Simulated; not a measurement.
Does relaxation matter for the field gradients of ZnO with Sn replacing Zn?

Start: a supercell of ZnO (wurtzite type, P6_3mc) built from a structure deposited in the COD, with all atoms left at the host's positions.

```xyz
48
Lattice="6.4986 0.0000 0.0000 -4.8740 8.4419 0.0000 0.0000 0.0000 10.4114" Properties=species:S:1:pos:R:3 pbc="T T T"
Sn    0.0000    1.8760    2.6029
Zn    0.0000    1.8760    7.8086
Zn   -1.6247    4.6900    2.6029
Zn   -1.6247    4.6900    7.8086
Zn   -3.2493    7.5040    2.6029
Zn   -3.2493    7.5040    7.8086
Zn    3.2493    1.8760    2.6029
Zn    3.2493    1.8760    7.8086
Zn    1.6247    4.6900    2.6029
Zn    1.6247    4.6900    7.8086
Zn    0.0000    7.5040    2.6029
Zn    0.0000    7.5040    7.8086
Zn    1.6247    0.9380    0.0000
Zn    1.6247    0.9380    5.2057
Zn    0.0000    3.7520    0.0000
Zn    0.0000    3.7520    5.2057
Zn   -1.6247    6.5660    0.0000
Zn   -1.6247    6.5660    5.2057
Zn    4.8740    0.9380    0.0000
Zn    4.8740    0.9380    5.2057
Zn    3.2493    3.7520    0.0000
Zn    3.2493    3.7520    5.2057
Zn    1.6247    6.5660    0.0000
Zn    1.6247    6.5660    5.2057
O     1.6247    0.9380    1.9730
O     1.6247    0.9380    7.1787
O     0.0000    3.7520    1.9730
O     0.0000    3.7520    7.1787
O    -1.6247    6.5660    1.9730
O    -1.6247    6.5660    7.1787
O     4.8740    0.9380    1.9730
O     4.8740    0.9380    7.1787
O     3.2493    3.7520    1.9730
O     3.2493    3.7520    7.1787
O     1.6247    6.5660    1.9730
O     1.6247    6.5660    7.1787
O     0.0000    1.8760    4.5759
O     0.0000    1.8760    9.7816
O    -1.6247    4.6900    4.5759
O    -1.6247    4.6900    9.7816
O    -3.2493    7.5040    4.5759
O    -3.2493    7.5040    9.7816
O     3.2493    1.8760    4.5759
O     3.2493    1.8760    9.7816
O     1.6247    4.6900    4.5759
O     1.6247    4.6900    9.7816
O     0.0000    7.5040    4.5759
O     0.0000    7.5040    9.7816
```

Atom numbers follow the list; atoms alike are taken as one site, whose name carries the number of the first.

The numbers come from a DFT calculation (PBE, plane waves and PAW, scalar-relativistic, 420 eV cutoff, Γ-centred 3×2×2 k-points, Fermi–Dirac smearing 0.01 eV).

The largest force at the start is 1.4 eV/Å. Relaxing the ions at fixed cell moves them by 0.316 Å at most (atom 37, O) and 0.092 Å rms.

| site | atom | moved (Å) | first shell before | first shell after | V_zz before (10²¹ V/m²) | η before |
| --- | --- | --- | --- | --- | --- | --- |
| Sn | 1 | 0.199 | 4 O at 1.97–1.98 Å | 4 O at 2.12–2.21 Å | 0.33 | 0.32 |
| Zn3 | 3 | 0.013 | 4 O at 1.97–1.98 Å | 4 O at 1.96–1.99 Å | 1.35 | 0.22 |
| Zn7 | 7 | 0.031 | 4 O at 1.97–1.98 Å | 4 O at 1.97–1.99 Å | -1.65 | 0.35 |
| Zn9 | 9 | 0.073 | 4 O at 1.97–1.98 Å | 4 O at 1.96–1.98 Å | 1.34 | 0.23 |
| Zn11 | 11 | 0.074 | 4 O at 1.97–1.98 Å | 4 O at 1.96–1.98 Å | 1.46 | 0.21 |
| Zn14 | 14 | 0.135 | 4 O at 1.97–1.98 Å | 4 O at 1.96–1.97 Å | 1.35 | 0.20 |
| Zn20 | 20 | 0.081 | 4 O at 1.97–1.98 Å | 4 O at 1.97–1.98 Å | 1.35 | 0.20 |
| Zn16 | 16 | 0.084 | 4 O at 1.97–1.98 Å | 4 O at 1.97–1.99 Å | 1.44 | 0.23 |
| Zn17 | 17 | 0.005 | 4 O at 1.97–1.98 Å | 4 O at 1.97–1.98 Å | 0.25 | 0.03 |
| O25 | 25 | 0.067 | 3 Zn at 1.97–1.98 Å, 1 Sn at 1.98 Å | 3 Zn at 1.99–2.02 Å, 1 Sn at 2.12 Å | 2.15 | 0.27 |
| O26 | 26 | 0.089 | 4 Zn at 1.97–1.98 Å | 4 Zn at 1.96–1.97 Å | 0.13 | 0.40 |
| O27 | 27 | 0.247 | 3 Zn at 1.97–1.98 Å, 1 Sn at 1.98 Å | 3 Zn at 1.97–1.99 Å, 1 Sn at 2.17 Å | 2.17 | 0.18 |
| O31 | 31 | 0.246 | 3 Zn at 1.97–1.98 Å, 1 Sn at 1.98 Å | 3 Zn at 1.97–1.98 Å, 1 Sn at 2.17 Å | 2.13 | 0.27 |
| O37 | 37 | 0.316 | 1 Sn at 1.97 Å, 3 Zn at 1.98 Å | 3 Zn at 1.96–1.99 Å, 1 Sn at 2.21 Å | 1.86 | 0.07 |
| O43 | 43 | 0.041 | 4 Zn at 1.97–1.98 Å | 4 Zn at 1.97–1.98 Å | -0.16 | 0.59 |
| O44 | 44 | 0.035 | 4 Zn at 1.97–1.98 Å | 4 Zn at 1.96–1.97 Å | -0.30 | 0.39 |

(1) What are V_zz and η after the relaxation?

Answers

(1) 

| site | atom | V_zz after | η after | change of V_zz |
| --- | --- | --- | --- | --- |
| Sn | 1 | 1.70 | 0.26 | – |
| Zn3 | 3 | -1.01 | 0.73 | – |
| Zn7 | 7 | 1.35 | 0.55 | – |
| Zn9 | 9 | -1.35 | 0.66 | – |
| Zn11 | 11 | -1.64 | 0.73 | – |
| Zn14 | 14 | 1.74 | 0.73 | +0.39 |
| Zn20 | 20 | 1.55 | 0.79 | +0.20 |
| Zn16 | 16 | 1.74 | 0.52 | +0.30 |
| Zn17 | 17 | 0.65 | 0.78 | +0.40 |
| O25 | 25 | 1.25 | 0.04 | -0.90 |
| O26 | 26 | -1.22 | 0.12 | -1.35 |
| O27 | 27 | -1.42 | 0.31 | -3.59 |
| O31 | 31 | -1.43 | 0.11 | -3.56 |
| O37 | 37 | -2.09 | 0.29 | -3.95 |
| O43 | 43 | 1.02 | 0.61 | +1.18 |
| O44 | 44 | -1.17 | 0.07 | -0.87 |

The largest change of V_zz along a kept axis is on O37, from 1.86 to -2.09. Small gradients that grow severalfold: Sn (0.33 to 1.70), O44 (-0.30 to -1.17), O43 (-0.16 to 1.02), O26 (0.13 to -1.22) and 2 more sites. In per cent, |V_zz| changes by -42 on O (all sites that start above 2, bar those whose gradient vanishes or changes sign or whose main axis turns by over 40°). Where |V_zz| stays above 0.1 and the axes keep their order, η moves most on Zn17, from 0.03 to 0.78. On O27, O31, Zn16, Zn14, Zn20, O26, Zn5, Zn21 and 2 more sites (not all in the table) V_xx and V_yy change places (or their axes turn by over 50°), so the two values of η hide a larger change. V_zz changes sign on O27 (axis turned by 13°), O31 (axis turned by 15°), O37 (same axis), O43 (axis turned by 17°), O26 (axis turned by 23°), O28 (axis turned by 36°), O32 (axis turned by 23°) (not all in the table). On Zn7, Zn11, Zn3, Zn9, Sn, O33, O29, O35 and 14 more sites (not all in the table) the largest principal value lies along another axis in the second run, so the two V_zz can't be compared directly. The table leaves out 32 of the 48 sites, with |V_zz| up to 2.79; their tensors move by 1.52 at most along any direction. The statements above cover all sites. The electronic state changes along with the positions (a gap opens), so the changes aren't those of geometry alone. The host's own positions weren't relaxed first, so part of the change far from the defect can be the host's relaxation.

The defect repeats with the cell of 48 atoms, so it feels its images: sites between two images don't show the values beside a lone defect, and zeros or small values of η there can come from the images' arrangement. O and Zn carry a gradient in the pure host already, so the values there aren't the defect's effect alone. Without spin–orbit coupling (the program notes it for Sn) the gradients can shift by some per cent, and by up to a factor of two, as the program warns.
Before: The run isn't spin-polarised, and a state with spin may lie lower. The defect cell has no gap above 0.1 eV on its mesh, so the values can hang on the smearing and the k-mesh. The cell keeps the host's lattice, where the PBE pressure is 9 GPa. The neighbours have not yet relaxed around the defect (largest force 1.4 eV/Å), so a real crystal will differ.
After: With a gap of 0.5 eV on this mesh, small gradients can still move by 0.1 × 10²¹ V/m² or more as the k-mesh gets denser. The cell keeps the host's lattice, where the PBE pressure is 8 GPa.

Timing: of two timed runs behind this (inputs of 48 atoms), the shorter needed 34 s of wall time and the longer 2 min, on 4 threads of Intel Xeon 6975P-C (Granite Rapids). Launch command: `dft run input.yaml --threads 4 --pin off --max-ram 8192MiB --backend cpu --events-out ev --progress --plain --runs-dir out`. The machines were shared, so the times are rough. The program was a development build.
